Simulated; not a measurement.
## CmP in the zincblende structure

Computed with an electronic-structure code (plane waves, PAW, 420 eV cutoff): PBE+U (U_eff = 4 eV on Cm 5f), scalar-relativistic, collinear spin, Γ-centred 6×6×3 mesh, 0.05 eV Gaussian smearing. The datasets are the program's generated set soft_2.

```
CELL_PARAMETERS angstrom
0.00000 3.21342 3.21342
6.42683 3.21342 3.21342
6.42683 6.42683 0.00000
ATOMIC_POSITIONS crystal
Cm 0.00000 0.00000 0.00000
P 0.25000 0.25000 0.00000
Cm 0.00000 0.00000 0.50000
P 0.25000 0.25000 0.50000
```

This is a trial structure: such lanthanide and actinide compounds mostly take the rock-salt structure.

Magnetic state: antiferromagnetic, site spin moments Cm 6.78, -6.78 μB.

Cell and atoms are those of this level's equilibrium.

Path: Γ–X–U | K–Γ–L–W–X, with Γ = (0.000, 0.000, 0.000), X = (-0.500, -0.500, -1.000), U = (-0.375, -0.125, -0.750), K = (0.000, 0.000, -0.750), L = (0.000, 0.500, 0.000), W = (-0.250, -0.250, -1.000) in reciprocal vectors of the calculation's cell.

The run's cell is 2 times the crystal's primitive cell, to hold the magnetic order, so the bands are folded.

Is it a metal or an insulator, and if it has a gap, where are the band edges on this path?

An insulator with a gap of 1.32 eV on the path, the valence band topping at X and the conduction band bottoming between W and X; the smallest direct gap is 1.37 eV.

Bands as a text map, energy in eV from the Fermi level (dashes), each leg drawn with the same width, + spin up, o spin down, # both:
```
  3.71 |  ########      #### #    ### #### #  ##########
  3.43 |  # ##    ##   # # ##     ##### ########## #    
  3.14 |####  #     ############## #########        #   
  2.86 |## ### ######################## ################
  2.57 |################################################
  2.29 |##### ######### ##########################  ####
  2.00 |## ####   #########################      ####   
  1.71 |  #    ###        #       #  #    ##         ###
  1.43 |   #             #   #   #  #      ##           
  1.14 |##                 #  ###  #        #####       
  0.86 |##  ## #  #######   #######          #   ##   ##
  0.57 |  ##### ######                        ######### 
  0.29 |                                                
  0.00 |------------------------------------------------
 -0.29 |                                                
 -0.57 |      ###                                    ###
 -0.86 |##############       #####           ###########
 -1.14 | #   ############   ##   ###        #     ######
 -1.43 |  # ##      #### ###      # ######## #######    
 -1.71 |  ##          #######      ############   #     
 -2.00 |#####          # ### ######       ###    #      
 -2.29 | #                   #   #           ####       
 -2.57 |  ###          ######     ################      
 -2.86 |  ## #       ##### ##      #############  #     
 -3.14 | #  ###########      #   ##             ########
 -3.43 |#     ####            ###                    ###
 -3.71 |                                                
 -4.00 |                                                
        Γ      X      UK       Γ       L       W       X
```

Formal charges Cm³⁺, P³⁻ leave Cm³⁺ with an open 5f⁷ shell. A part-filled shell gives a gap only if something splits it: here on each such atom exchange fills one spin channel and leaves the other empty, so the half-filled shell acts almost as a closed one, and the gap is 1.31 eV.

Within 0.6 eV of the edges the projected states are 77 % P 3p at the top of the valence band and 86 % Cm 6d at the bottom of the conduction band. The lowest excitation takes an electron from P back to Cm, as in polar semiconductors.

For elements this heavy, spin–orbit coupling would shift levels and gaps; it isn't included here. The run wasn't fully tested for a lower electronic state. Site moments are of spin, integrated over atomic spheres.

The run behind this (4 atoms in its input, 2 SCF iterations) took 2.7 min (wall time) on 2 threads (processor not recorded). The program was a development build.
